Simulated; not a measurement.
# Relaxing a structure of Fe$_{2}$O$_{3}$

The start is a randomly generated symmetric cell of Fe2O3 (space group No. 221). Cell shape, volume and atoms are optimised at zero target pressure with PBEsol (plane waves to 420 eV, PAW, scalar-relativistic). The first steps use a coarse 6×6×6 k-mesh.

Input geometry:
```yaml
crystal:
  lattice:
    - [3.77491, 0.00000, 0.00000]
    - [0.00000, 3.77491, 0.00000]
    - [0.00000, 0.00000, 3.77491]
  atoms:
    - { symbol: Fe, position: [0.00000, 0.00000, 0.00000] }
    - { symbol: Fe, position: [0.50000, 0.50000, 0.50000] }
    - { symbol: O, position: [0.00000, 0.50000, 0.50000] }
    - { symbol: O, position: [0.50000, 0.00000, 0.50000] }
    - { symbol: O, position: [0.50000, 0.50000, 0.00000] }
```
Spin-polarised start, with parallel moments on Fe.

Question: What pressure does the first self-consistent step give?

Answer: -17 GPa (negative: the cell is under tension).

Question: How much energy is released per atom?

Answer: 0.07 eV/atom.

Question: How does the volume change?

Answer: -10.3 %, from 10.76 to 9.65 Å³/atom.

Question: Is the relaxed structure metallic? Give its gap.

Answer: Zero (metallic).

Question: What magnetic moments remain?

Answer: Net 1.41 μB/atom, ferromagnetic.

Question: Write out the relaxed structure.

Answer: 
Space group Pm-3m (No. 221); a = b = c = 3.6399 Å, α = β = γ = 90.00°

| atom | site | symmetry | x | y | z |
|---|---|---|---|---|---|
| Fe | 1a | m-3m | 0.0000 | 0.0000 | 0.0000 |
| Fe | 1b | m-3m | 0.5000 | 0.5000 | 0.5000 |
| O | 3c | 4/mm.m | 0.0000 | 0.5000 | 0.5000 |

The space group stays Pm-3m (No. 221) (the run could not lower it), with 5 atoms in the primitive magnetic cell. Final values are on a 13×13×13 k-mesh of the relaxed cell. Spin state reached: ferromagnetic (net 1.41 μB/atom), from parallel starting moments; other spin orders were not run from this start. Real Fe2O3 is an antiferromagnetic insulator. No Hubbard U is applied. A magnetic insulating state can be missed without it.

The run could not lose the symmetry of its start, so the end can be a saddle point.

All atoms sit on sites fixed by symmetry, so only the cell could relax.

The relaxed structure here is a generated cell of Fe2O3: the first start was made by a random draw of sites in a space group, and the end was not matched to a known phase here, so it may be hypothetical. Known forms of Fe2O3 include space group No. 167.
